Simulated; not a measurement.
**HfHg3Se2Cl6: Hg-201 nuclear quadrupole resonance**

Cell: a Materials Project structure (computed, not necessarily an observed phase).

Space group P2_1/c (No. 14); a = 6.7549, b = 7.7278, c = 13.4794 Å, β = 91.78°.

```
site  Wyckoff  site symmetry       x       y       z
  Hf       2b             -1  0.5000  0.0000  0.0000
 Hg3       4e              1  0.9938  0.2952  0.7385
 Hg4       2c             -1  0.0000  0.0000  0.5000
  Se       4e              1  0.8199  0.9630  0.3309
Cl13       4e              1  0.1941  0.1484  0.9422
Cl15       4e              1  0.6361  0.2746  0.0653
Cl17       4e              1  0.3525  0.5504  0.6623
```

One atom of each set is listed.

Method: Kohn–Sham DFT, r2SCAN, plane waves and PAW, scalar-relativistic, 500 eV cutoff, Γ-centred 4×4×2 k-points, Fermi–Dirac smearing 0.02 eV.

Hg-201: I = 3/2, Q = 387.0 mb (year-2017 value). Static lattice, zero field.

Question: At which frequencies do the Hg-201 NQR lines lie?

Answer: For I = 3/2 there is one line, ν = (|C_Q|/2)(1 + η²/3)^½.

```csv
site,atoms,V_zz (10²¹ V/m²),C_Q (MHz),η,line frequencies (MHz)
Hg3,4,-55.2,-516,0.07,258.4
Hg4,2,-50.9,-477,0.02,238.3
```

At Hg3 and Hg4 V_zz points along the line of its two bonds (within 3°) in each case.

The largest force is 0.4 eV/Å, so the atoms aren't at the calculated equilibrium and relaxing them would move these values. Spin–orbit coupling is left out, which by the program's warning shifts gradients at and beside Hg by some per cent, and by up to a factor of two.

The run behind this (24 atoms in its input) needed 3.2 min of wall time on one thread of AMD EPYC 9R45 (Zen 5). Command: `dft run input.yaml --threads 1 --pin off --max-ram 3072MiB --backend cpu --events-out ev --progress --plain --runs-dir out`. The host was shared, and the program was a development build.
